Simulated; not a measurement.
Mg in space group Fd-3m (No. 227; Mg on 8a, Mg on 16d) at seven volumes, plane-wave PAW PBEsol, scaled uniformly. One row is withheld.

```tsv
V (Å³/atom)	P (GPa)
21.233	?
21.933	2.47
22.633	1.14
23.333	0.00
24.033	-0.99
24.732	-1.83
25.432	-2.56
```

Question: Fit the shown pressures and predict the withheld one.

Answer: Third-order Birch–Murnaghan: P = (3/2)B₀(x^(7/2) − x^(5/2))[1 + (3/4)(B′ − 4)(x − 1)] with x = (V₀/V)^(2/3). Least squares on the six rows gives V₀ = 23.331 Å³/atom, B₀ = 35.31 GPa, B′ = 4.02. At V = 21.233, x = 1.0648 and P = 4.02 GPa. The run itself gave 4.02 GPa.

The start of the workflow was typed in or built on a structure type; neither database checked (COD, Materials Project) lists it. It is not the phase usual at ambient conditions (space group No. 194). Symmetry was held in the PBEsol relaxation; its stability against distortions is not shown here.

Potentials: the earlier of the program's two PAW sets. The files were generated under PBE; for other functionals the program regenerates the frozen cores, and for LDA and PBEsol the local potential too.
